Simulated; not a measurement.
FeSi in space group P2_13 (No. 198; Fe on 4a, Si on 4a) under volume change, DFT-LDA with PAW potentials, shape and atoms relaxed at each volume.

```
V (Å³/atom)  E − E(relaxed) (meV/atom)  P (GPa)  gap on the k-mesh (eV)
-----------  -------------------------  -------  ----------------------
9.486                             79.0    29.49                    0.14
9.799                             33.0    17.96                    0.15
10.112                             7.8     8.21                    0.15
10.424                             0.0    -0.01                    0.15
10.737                             6.9    -6.91                    0.15
11.050                            26.3   -12.68                    0.16
11.363                            55.9   -17.46                    0.16
```

**Question.** What does a third-order Birch–Murnaghan fit give for V₀, B₀ and B′?

**Answer.** V₀ = 10.42 Å³/atom, B₀ = 250 GPa, B′ = 4.8.

The LDA relaxation kept the symmetry of its start. The run is not spin-polarised.

Potentials: the later of the program's two PAW sets.
